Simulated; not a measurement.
Input file for the program:

Input:
```yaml
crystal:
  lattice:
    - [3.2705872164, 0.0, 0.0]
    - [-1.6352936082, 2.8324116147, 0.0]
    - [0.0, 0.0, 3.8289113624]
  atoms:
    - { symbol: Y, position: [0.0, 0.0, 0.0] }
    - { symbol: B, position: [0.3333333333, 0.6666666667, 0.5] }
    - { symbol: B, position: [0.6666666667, 0.3333333333, 0.5] }
kpoints:
  mp_grid: { grid: [14, 14, 11] }
basis: { xc_grid: 2 }
hamiltonian:
  xc: pbesol
  pseudopotentials: { kind: paw }
scf:
  occupations: { method: gaussian, width: 0.05 }
relax:
  f_tol: 0.002
  max_steps: 60
  cell: { stress_tol: 0.03 }
output: { eigenvalues: true }
```

Output (shortened):

```
Pseudopotential: Y, paw, valence charge 11
Pseudopotential: B, paw, valence charge 3
Functional definition: PBEsol
Crystal: 3 atoms, lattice volume = 35.470 Å³
Basis set: ecut = 420 eV, 709 PW (Γ), exchange–correlation on 48×48×54 points (8 copies of the dense FFT grid, shifted against one another)
Bands: 13, of which v1, the nominal top of the filled ones, is band 9 counted from 1 (8 counted from 0)
Symmetry: 24 space group operations
Space group: P6/mmm (ITA 191), of the structure as read, at distance tolerance 3.3e-5 Å
k-points: 144 of 2156
SCF 1 converged in 6 iterations: F = -4102.295007 eV  dr2 = 1.27e-8
relax step   1: F+E_penalty+E_count = -4102.29500721 eV  Δ(F+E_penalty+E_count) = +0.000e0 eV  max|allowed force component| = 7.401e-17 eV/Å  Δτ_max = 0.0000 Å  P = +0.040 GPa  Ω = 35.470 Å³  (6 SCF iters, dr2 threshold 1.00e-7 eV, accepted)
Crystal: 3 atoms, lattice volume = 35.399 Å³
SCF 2 converged in 6 iterations: F = -4102.295058 eV  dr2 = 2.02e-13
relax step   2: F+E_penalty+E_count = -4102.29505812 eV  Δ(F+E_penalty+E_count) = -5.092e-5 eV  max|allowed force component| = 1.480e-16 eV/Å  Δτ_max = 0.0000 Å  P = +0.401 GPa  Ω = 35.399 Å³  energy of the carried Pulay correction = +6.428e-5 eV  (6 SCF …
Crystal: 3 atoms, lattice volume = 35.463 Å³
SCF 3 converged in 6 iterations: F = -4102.295213 eV  dr2 = 7.11e-13
relax step   3: F+E_penalty+E_count = -4102.29521306 eV  Δ(F+E_penalty+E_count) = -2.059e-4 eV  max|allowed force component| = 1.480e-16 eV/Å  Δτ_max = 0.0000 Å  P = +0.077 GPa  Ω = 35.463 Å³  energy of the carried Pulay correction = +1.128e-5 eV  (6 SCF iters, accepted)
Crystal: 3 atoms, lattice volume = 35.479 Å³
SCF 4 converged in 6 iterations: F = -4102.295206 eV  dr2 = 1.09e-14
relax step   4: F+E_penalty+E_count = -4102.29520628 eV  Δ(F+E_penalty+E_count) = +6.783e-6 eV  max|allowed force component| = 2.961e-16 eV/Å  Δτ_max = 0.0000 Å  P = -0.001 GPa  Ω = 35.479 Å³  energy of the carried Pulay correction = -7.408e-8 eV  (6 SCF …
Crystal: 3 atoms, lattice volume = 35.479 Å³
SCF 5 converged in 8 iterations: F = -4102.295208 eV  dr2 = 1.16e-15
relax step   5: F+E_penalty+E_count = -4102.29520752 eV  Δ(F+E_penalty+E_count) = -1.237e-6 eV  max|allowed force component| = 2.961e-16 eV/Å  Δτ_max = 0.0000 Å  P = -0.002 GPa  Ω = 35.479 Å³  stress off target by 3.50e-3 GPa  SCF on the basis re-selected at …
SCF converged after 8 iterations
Stability not checked: this state was not tested for a lower state beside it, because too few of the mixer's solves of this state at the end of the SCF gave a …
Free energy (F): -4102.295208 eV
Harris-Foulkes:  -4102.295208 eV  (|F-HF|=1.82e-12)
Internal energy: -4102.293838 eV  (E = F + TS)
E sigma→0 (E₀):  -4102.294523 eV
Entropy (-TS):   -0.001370 eV (-0.457 meV/atom)
Fermi energy:    12.178106 eV
--- Per-component energies (eV) ---
  E_band       = -35.273409
  E_kinetic    = 404.698541
  E_local      = -481.312219  (includes V_loc(G=0)·N_el)
  E_nonlocal   = 73.806714
  E_hartree    = 152.478658
  E_xc         = -237.858942
  E_vxc        = -277.339932  (∫ρ·V_xc dr)
  E_paw        = -2924.390225  (= ΣΔE_a)
  E_vpaw       = -60.083824  (= ΣTr[D̂ρ^β])
  E_aug_tail   = -0.000003  (compensation charges beyond the density's cutoff)
  E_ewald      = -1089.894555
  E_core_change = 0.178195  (= ΣΔE_core)
  E_smearing   = -0.001370  (= −TS)
  E_closure    =  0.000000  (closes the sum)
  Σ components = -4102.295208   (vs F -4102.295208, Δ=0.00e0)
--- Forces (eV/Å), atoms counted from 1 ---
  atom   1  Y      0.00000000     0.00000000     0.00000000
  atom   2  B      0.00000000     0.00000000     0.00000000
  atom   3  B      0.00000000     0.00000000     0.00000000
  max |Σ_I F_I| component: 0.0 eV/Å
--- Stress (GPa, compression-positive) ---
       -0.000714       0.000000       0.000000
        0.000000      -0.000714       0.000000
        0.000000       0.000000      -0.003498
  P = ⅓ Tr σ = -0.0016 GPa (-0.016 kbar)
--- Band table (eV; the first three rows and the last of 144) ---
  k-point 0: bands = ["-28.6974", "-8.8936", "-8.3142", "-8.3142", "1.4699", "11.0331", "11.4931", "11.4931", "11.5144", "17.6468", "17.7098", "17.7098", "18.0879"]
  k-point 1: bands = ["-28.6962", "-8.9253", "-8.3125", "-8.3125", "1.5826", "10.3004", "11.5521", "11.5521", "12.2278", "17.1741", "17.1741", "17.5030", "17.5030"]
  k-point 2: bands = ["-28.6930", "-9.0084", "-8.3080", "-8.3080", "1.8999", "9.3696", "11.7240", "11.7240", "13.1213", "16.2990", "16.2990", "16.9709", "16.9709"]
  k-point 143: bands = ["-28.5203", "-9.1572", "-8.9857", "-8.8834", "4.9863", "5.6143", "8.9090", "11.2879", "11.4652", "18.2369", "19.4686", "19.5243", "20.1377"]
--- Relaxed structure (4 steps of the walk, 3 accepted, 1 SCFs on fresh bases) ---
  F+E_penalty+E_count = -4102.29520752 eV   max|allowed force component| = 2.961e-16 eV/Å   (the final SCF, on the basis selected at the relaxed cell)
  cell:  # Å, volume = 35.4794 Å³
    - [3.27438349792277, 0.0, 0.0]
    - [-1.637191748961385, 2.8356992909336696, 0.0]
    - [0.0, 0.0, 3.821083389110409]
  atoms:
    - { symbol: Y, position: [0.0, 0.0, 0.0] }
    - { symbol: B, position: [0.3333333333333333, 0.6666666666666666, 0.5] }
    - { symbol: B, position: [0.6666666666666666, 0.3333333333333333, 0.5] }
```

Cost: very roughly 22 core-seconds on shared cores.

The workflow started from an entry of the Crystallography Open Database (COD). Its standing as an ambient phase is unchecked. The cell was relaxed with PBEsol under the symmetry of its start; whether a distortion lowers the energy is not shown. No spin polarisation was allowed. Spin–orbit coupling is left out wherever it is not named.

Potentials: the later of the program's two PAW sets.

The program is a plane-wave DFT code.
